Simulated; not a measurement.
input.yaml:

```yaml
crystal:
  lattice:
    - [0.0, 3.5646698335, 3.5646698335]
    - [3.5646698335, 0.0, 3.5646698335]
    - [3.5646698335, 3.5646698335, 0.0]
  atoms:
    - { symbol: Ra, position: [0.0, 0.0, 0.0] }
    - { symbol: Cu, position: [0.5, 0.5, 0.5] }
    - { symbol: Cu, position: [0.25, 0.25, 0.25] }
    - { symbol: Cu, position: [0.75, 0.75, 0.75] }
basis:
  ecutwfc: 600
  ecutrho_ratio: 5
kpoints:
  mp_grid: { grid: [8, 8, 8] }
hamiltonian:
  xc: pbe
scf:
  occupations: { method: gaussian, width: 0.05 }
output:
  forces: true
  stress: true
  eigenvalues: true
```

The structure was built from a prototype; whether the compound forms in it isn't claimed.

What will the run give?

Pressure 1.6 GPa, gap on the mesh zero (metallic) (PBE, scalar-relativistic).

Output, machine lines left out:

```
Pseudopotentials: kind: paw
Pseudopotential: Ra, paw, valence charge 20, recommended cutoff 540 eV (normal), Ra.paw
Pseudopotential: Cu, paw, valence charge 19, recommended cutoff 420 eV (normal), Cu.paw
Crystal: 4 atoms, lattice volume = 90.592 Å³
Basis set: ecut = 600 eV, 2975 PW (Γ), exchange–correlation on 96×96×96 points (8 copies of the dense FFT grid, shifted against one another)
Bands: 47, of which v1, the nominal top of the filled ones, is band 39 counted from 1 (38 counted from 0)
Symmetry: 48 space group operations
Space group: Fm-3m (ITA 225), of the structure as read, at distance tolerance 4.5e-5 Å
k-points: 29 of 512
Initial density: superposition of atomic densities (chi_scale 0.1, normalization cell, long waves kept (reshape's long-wave potential 0.00 eV rms))
Initial wavefunctions: pseudopotential atomic-orbital guess
Functional: x = pbe(κ = 0.804, μ = 0.21951), c = pbe(β = 0.06672)
```

SCF trace (energy estimate counted from the last row):
| iteration | ΔE (eV) | density residual (eV) |
| --- | --- | --- |
| 1 | -17.864 | 2.62e2 |
| 2 | -3.354 | 3.63e1 |
| 3 | -0.864 | 7.13e0 |
| 4 | -0.246 | 1.69e0 |
| 5 | -0.052 | 2.14e-1 |
| 6 | -4.9e-03 | 5.01e-2 |
| 7 | -3.8e-03 | 2.56e-2 |
| 8 | -5.7e-04 | 5.72e-3 |
| 9 | -4.2e-05 | 8.18e-4 |
| 10 | 5.4e-05 | 3.03e-5 |
| 11 | -3.0e-06 | 1.96e-5 |
| 12 | 0.000 | 4.05e-7 |
| 13 | 0.000 | 8.26e-8 |

```
SCF 1 converged in 13 iterations: F = -35231.541514 eV  dr2 = 8.26e-8
SCF converged after 13 iterations
Free energy (F): -35231.541514 eV
E sigma→0 (E₀):  -35231.540335 eV
Entropy (-TS):   -0.002359 eV (-0.590 meV/atom)
Fermi energy:    11.388886 eV
--- Forces (eV/Å), atoms counted from 1 ---
  atom   1  Ra     0.00000000     0.00000000     0.00000000
  atom   2  Cu     0.00000000     0.00000000     0.00000000
  atom   3  Cu     0.00000000     0.00000000     0.00000000
  atom   4  Cu     0.00000000     0.00000000     0.00000000
--- Stress (GPa, compression-positive) ---
        1.561913       0.000000       0.000000
        0.000000       1.561913       0.000000
        0.000000       0.000000       1.561913
  P = ⅓ Tr σ = 1.5619 GPa (15.619 kbar)
--- Band table (eV; the first three rows and the last of 29) ---
  k-point 0: bands = ["-100.4254", "-100.4253", "-100.1547", "-57.8174", "-57.8174", "-57.8174", "-57.8169", "-57.8169", "-57.8169", "-57.5444", "-57.5444", "-57.5444", "-51.2403", "-51.2403", "-51.2372", "-51.2372", "-51.2372", "-17.3342", "0.6951", "0.6951", "0.6951", "6.0418", "8.7597", "8.7597", "9.3088", "9.3088", "9.3088", "9.3837", "9.3837", "9.3837", "9.5355", "9.5355", "9.5355", "9.6515", "9.6515", "9.8304", "9.8304", "12.8249", "12.8249", "12.8249", "13.0095", "15.1214", "15.1214", "15.1214", "16.1393", "16.3163"]
  k-point 1: bands = ["-100.4254", "-100.4253", "-100.1547", "-57.8174", "-57.8174", "-57.8174", "-57.8169", "-57.8169", "-57.8169", "-57.5444", "-57.5444", "-57.5444", "-51.2403", "-51.2403", "-51.2372", "-51.2372", "-51.2372", "-17.3325", "0.6126", "0.6874", "0.6874", "6.3005", "8.7944", "8.7944", "9.1837", "9.2811", "9.2811", "9.3367", "9.3447", "9.3447", "9.5346", "9.5346", "9.6429", "9.7117", "9.7117", "9.8239", "9.8239", "11.8461", "12.8453", "12.8453", "13.7542", "14.7653", "14.7653", "14.9200", "17.0385", "17.0385"]
  k-point 2: bands = ["-100.4254", "-100.4253", "-100.1547", "-57.8173", "-57.8173", "-57.8173", "-57.8169", "-57.8169", "-57.8169", "-57.5444", "-57.5444", "-57.5444", "-51.2403", "-51.2403", "-51.2372", "-51.2372", "-51.2372", "-17.3284", "0.4317", "0.6691", "0.6691", "6.9632", "8.8886", "8.8886", "9.0175", "9.2275", "9.2275", "9.2954", "9.2954", "9.3045", "9.5061", "9.5061", "9.6709", "9.8015", "9.8015", "9.8204", "9.8204", "10.9540", "12.7581", "12.7581", "13.5547", "14.7058", "14.7058", "16.1471", "18.0285", "18.3035"]
  k-point 28: bands = ["-100.4253", "-100.4253", "-100.1547", "-57.8175", "-57.8174", "-57.8171", "-57.8171", "-57.8168", "-57.8168", "-57.5444", "-57.5444", "-57.5444", "-51.2403", "-51.2403", "-51.2372", "-51.2372", "-51.2372", "-17.3189", "0.3944", "0.3944", "0.5445", "8.2775", "8.7700", "8.7700", "9.1045", "9.1849", "9.1849", "9.1941", "9.3332", "9.4434", "9.4434", "9.6788", "9.7019", "9.7233", "9.7233", "9.9060", "10.5331", "10.9360", "10.9360", "11.3068", "14.7918", "14.7918", "16.5579", "16.6542", "18.1934", "18.7974"]
```

It took of the order of 30 core-seconds on a shared host.

For elements this heavy, spin–orbit coupling would shift levels and gaps; it isn't included here.
